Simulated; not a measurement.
A run. Input:

Input:
```yaml
crystal:
  lattice:
    - [5.3574732074, 0.0, 0.0]
    - [-2.6787366037, 4.6397078977, 0.0]
    - [0.0, 0.0, 10.0588471709]
  atoms:
    - { symbol: Cu, position: [0.1699581477, 0.0, 0.3333333333] }
    - { symbol: Cu, position: [0.0, 0.1699581477, 0.6666666667] }
    - { symbol: Cu, position: [0.8300418523, 0.8300418523, 0.0] }
    - { symbol: I, position: [0.6215040441, 0.0, 0.8333333333] }
    - { symbol: I, position: [0.0, 0.6215040441, 0.1666666667] }
    - { symbol: I, position: [0.3784959559, 0.3784959559, 0.5] }
kpoints:
  mp_grid: { grid: [6, 6, 3] }
basis: { xc_grid: 2 }
hamiltonian:
  xc: pbe
  pseudopotentials: { paw: { folder: ./paw }, kind: paw }
scf:
  occupations: { method: gaussian, width: 0.01 }
relax:
  f_tol: 0.01
  max_steps: 150
  cell: { stress_tol: 0.1 }
output: { eigenvalues: true }
```

Output (shortened):

```
Pseudopotential: Cu, paw, valence charge 19
Pseudopotential: I, paw, valence charge 17
Functional definition: PBE
Crystal: 6 atoms, lattice volume = 250.034 Å³
Basis set: ecut = 420 eV, 4827 PW (Γ), exchange–correlation on 72×72×144 points (8 copies of the dense FFT grid, shifted against one another)
Bands: 65, of which v1, the nominal top of the filled ones, is band 54 counted from 1 (53 counted from 0)
Symmetry: 6 space group operations
Space group: P3121 (ITA 152), of the structure as read, at distance tolerance 6.3e-5 Å
k-points: 17 of 108 (time reversal used)
SCF iter   1: F=—  HF=-42418.065845 eV  |F-HF|=—  |Δ(HF+E_count)|=         —  Δρ=7.27e-2  dr2=1.36e1  ethr=3.10e-3  ⟨swp⟩=7.5  Hψ=4577  notcnv=0  defer=5
preconditioner: auto → Resta (q_TF=auto, 2.372 Å⁻¹)
SCF iter   2: F=—  HF=-42415.513315 eV  |F-HF|=—  |Δ(HF+E_count)|=    2.55e0  Δρ=5.31e-2  dr2=3.25e0  ethr=3.10e-3  ⟨swp⟩=4.4  Hψ=2716  notcnv=0  defer=40
SCF iter   3: F=—  HF=-42414.670156 eV  |F-HF|=—  |Δ(HF+E_count)|=   8.43e-1  Δρ=1.58e-2  dr2=9.46e-1  ethr=3.00e-3  ⟨swp⟩=2.0  Hψ=2331  notcnv=0  defer=40
SCF iter   4: F=—  HF=-42414.537063 eV  |F-HF|=—  |Δ(HF+E_count)|=   1.33e-1  Δρ=7.11e-3  dr2=7.90e-2  ethr=8.76e-4  ⟨swp⟩=3.0  Hψ=1832  notcnv=0  defer=46
SCF iter   5: F=—  HF=-42414.603676 eV  |F-HF|=—  |Δ(HF+E_count)|=   6.66e-2  Δρ=1.73e-3  dr2=1.24e-2  ethr=7.31e-5  ⟨swp⟩=3.0  Hψ=1705  notcnv=0  defer=46
SCF iter   6: F=—  HF=-42414.604073 eV  |F-HF|=—  |Δ(HF+E_count)|=   3.97e-4  Δρ=2.36e-3  dr2=9.77e-3  ethr=1.15e-5  ⟨swp⟩=2.7  Hψ=1932  notcnv=0  defer=46
SCF iter   7: F=—  HF=-42414.603041 eV  |F-HF|=—  |Δ(HF+E_count)|=   1.03e-3  Δρ=2.44e-4  dr2=2.42e-4  ethr=9.04e-6  ⟨swp⟩=2.4  Hψ=1461  notcnv=0  defer=46
SCF iter   8: F=—  HF=-42414.603177 eV  |F-HF|=—  |Δ(HF+E_count)|=   1.35e-4  Δρ=2.59e-4  dr2=9.95e-5  ethr=2.24e-7  ⟨swp⟩=2.0  Hψ=1659  notcnv=0  defer=46
SCF iter  11: F=-42414.603310 eV  HF=-42414.603310 eV  |F-HF|=5.63e-8  |Δ(HF+E_count)|=   2.82e-7  Δρ=5.59e-6  dr2=5.49e-8  ethr=9.26e-11  ⟨swp⟩=15.4  Hψ=5577  notcnv=0
SCF 1 converged in 11 iterations: F = -42414.603310 eV  dr2 = 5.49e-8
relax step   1: F+E_penalty+E_count = -42414.60331005 eV  Δ(F+E_penalty+E_count) = +0.000e0 eV  max|allowed force component| = 1.956e-3 eV/Å  Δτ_max = 0.0000 Å  P = +0.023 GPa  Ω = 250.034 Å³  (11 SCF iters, dr2 threshold 1.00e-7 eV, accepted)
Crystal: 6 atoms, lattice volume = 250.034 Å³
iter 1 solved again at ethr=7.11e-7 eV; its pass at ethr=3.10e-3 eV (dr2=7.68e-4 eV) is discarded
SCF iter   1: F=—  HF=-42414.603194 eV  |F-HF|=—  |Δ(HF+E_count)|=         —  Δρ=5.47e-6  dr2=5.38e-8  ethr=7.11e-7  ⟨swp⟩=4.9  Hψ=7721  notcnv=0
preconditioner: auto → Resta (q_TF=auto, 2.372 Å⁻¹)
SCF iter   2: F=—  HF=-42414.603310 eV  |F-HF|=—  |Δ(HF+E_count)|=   1.16e-4  Δρ=6.17e-6  dr2=5.61e-8  ethr=4.98e-11  ⟨swp⟩=3.5  Hψ=2785  notcnv=0
SCF iter   3: F=—  HF=-42414.603310 eV  |F-HF|=—  |Δ(HF+E_count)|=   5.62e-9  Δρ=1.03e-6  dr2=5.42e-9  ethr=4.98e-11  ⟨swp⟩=2.0  Hψ=1402  notcnv=0
SCF iter   4: F=—  HF=-42414.603310 eV  |F-HF|=—  |Δ(HF+E_count)|=   1.00e-8  Δρ=1.14e-6  dr2=3.24e-9  ethr=5.02e-12  ⟨swp⟩=2.6  Hψ=1861  notcnv=0
SCF iter   5: F=—  HF=-42414.603310 eV  |F-HF|=—  |Δ(HF+E_count)|=   4.95e-9  Δρ=4.60e-7  dr2=7.46e-10  ethr=3.00e-12  ⟨swp⟩=2.0  Hψ=1510  notcnv=0
SCF iter   6: F=-42414.603310 eV  HF=-42414.603310 eV  |F-HF|=1.24e-10  |Δ(HF+E_count)|=   1.93e-9  Δρ=2.59e-7  dr2=1.60e-10  ethr=1.00e-12  ⟨swp⟩=4.0  Hψ=4757  notcnv=0
SCF 2 converged in 6 iterations: F = -42414.603310 eV  dr2 = 1.60e-10
relax step   2: F+E_penalty+E_count = -42414.60331012 eV  Δ(F+E_penalty+E_count) = -7.255e-8 eV  max|allowed force component| = 2.009e-3 eV/Å  Δτ_max = 0.0000 Å  P = +0.022 GPa  Ω = 250.034 Å³  stress off target by 3.78e-2 GPa  SCF on the basis re-selected at …
basis re-selected at this cell: Δ(F+E_penalty+E_count) = -7.255e-8 eV, ΔP =  0.000 GPa vs the last step
the relaxation is at rest under the 6 symmetry operations that the run kept from its start: a minimum is not shown …
SCF converged after 6 iterations
Free energy (F): -42414.603310 eV
Harris-Foulkes:  -42414.603310 eV  (|F-HF|=1.24e-10)
Internal energy: -42414.603310 eV  (E = F + TS)
E sigma→0 (E₀):  -42414.603310 eV
Fermi energy:    4.165612 eV
--- Per-component energies (eV) ---
  E_band       = -3049.044040
  E_kinetic    = 1258.972004
  E_local      = -28794.149467  (includes V_loc(G=0)·N_el)
  E_nonlocal   = 3057.932234
  E_hartree    = 12642.775299
  E_xc         = -521.205687
  E_vxc        = -587.231747  (∫ρ·V_xc dr)
  E_paw        = -19829.048545  (= ΣΔE_a)
  E_vpaw       = -3270.114498  (= ΣTr[D̂ρ^β])
  E_aug_tail   = -0.004516  (compensation charges beyond the density's cutoff)
  E_ewald      = -10229.874633
  E_smearing   =  0.000000  (= −TS)
  E_closure    = 0.000000  (closes the sum)
  Σ components = -42414.603310   (vs F -42414.603310, Δ=0.00e0)
  [band-id]    e_kinetic+e_local+e_nonlocal+2·e_hartree+e_vxc+e_vpaw+e_augmentation_tail = -3049.045391   (vs E_band -3049.044040, Δ=-1.35e-3)
--- Forces (eV/Å), atoms counted from 1 ---
  atom   1  Cu     0.00044741     0.00000000     0.00000000
  atom   2  Cu    -0.00022370     0.00038747     0.00000000
  atom   3  Cu    -0.00022370    -0.00038747     0.00000000
  atom   4  I      0.00200920     0.00000000     0.00000000
  atom   5  I     -0.00100460     0.00174002     0.00000000
  atom   6  I     -0.00100460    -0.00174002     0.00000000
  max |Σ_I F_I| component: 4.22e-17 eV/Å
--- Stress (GPa, compression-positive) ---
        0.037800       0.000000       0.000000
        0.000000       0.037800       0.000000
        0.000000       0.000000      -0.008300
  P = ⅓ Tr σ = 0.0224 GPa (0.224 kbar)
--- Band table (eV; the first three rows and the last of 17) ---
  k-point 0: bands = ["-107.6764", "-107.6764", "-107.6764", "-65.2439", "-65.2439", "-65.2437", "-65.0158", "-65.0158", "-65.0158", "-65.0069", "-65.0069", "-65.0069", "-41.6324", "-41.6324", "-41.6314", "-41.6217", "-41.6216", "-41.6216", "-41.5390", …
  k-point 1: bands = ["-107.6765", "-107.6764", "-107.6764", "-65.2439", "-65.2438", "-65.2437", "-65.0159", "-65.0158", "-65.0158", "-65.0069", "-65.0069", "-65.0068", "-41.6328", "-41.6320", "-41.6316", "-41.6217", "-41.6217", "-41.6216", "-41.5391", …
  k-point 2: bands = ["-107.6765", "-107.6764", "-107.6764", "-65.2439", "-65.2439", "-65.2437", "-65.0158", "-65.0158", "-65.0158", "-65.0069", "-65.0069", "-65.0069", "-41.6325", "-41.6324", "-41.6314", "-41.6217", "-41.6216", "-41.6216", "-41.5390", …
  k-point 16: bands = ["-107.6765", "-107.6765", "-107.6765", "-65.2439", "-65.2438", "-65.2437", "-65.0159", "-65.0158", "-65.0158", "-65.0069", "-65.0069", "-65.0069", "-41.6328", "-41.6320", "-41.6315", "-41.6217", "-41.6217", "-41.6216", "-41.5390", …
--- Relaxed structure (1 steps of the walk, 1 accepted, 1 SCFs on fresh bases) ---
  F+E_penalty+E_count = -42414.60331012 eV   max|allowed force component| = 2.009e-3 eV/Å   (the final SCF, on the basis selected at the relaxed cell)
  cell:  # Å, volume = 250.0339 Å³
    - [5.3574732073983276, 0.0, 0.0]
    - [-2.6787366036991638, 4.639707897701448, 0.0]
    - [0.0, 0.0, 10.0588471709]
  atoms:
    - { symbol: Cu, position: [0.1699581477, 0.0, 0.3333333333333333] }
    - { symbol: Cu, position: [0.0, 0.1699581477, 0.6666666666666666] }
    - { symbol: Cu, position: [0.8300418522999999, 0.8300418523, 0.0] }
    - { symbol: I, position: [0.6215040441, 0.0, 0.8333333333333334] }
    - { symbol: I, position: [0.0, 0.6215040441, 0.16666666666666663] }
    - { symbol: I, position: [0.37849595590000007, 0.37849595590000007, 0.5] }
```

Cost: about 60 core-seconds (a rough figure) on shared cores.

Space group P3_121. The start of the workflow was typed in or built on a structure type; neither database checked (COD, Materials Project) lists it. It is not the phase usual at ambient conditions (space group No. 216). The PBE relaxation kept the symmetry of its start; whether a distortion lowers the energy is not shown. The run is not spin-polarised. Scalar-relativistic: spin–orbit coupling is off unless named, which matters more the heavier the elements.

Potentials: the earlier of the program's two PAW sets.

The program is a plane-wave DFT code.
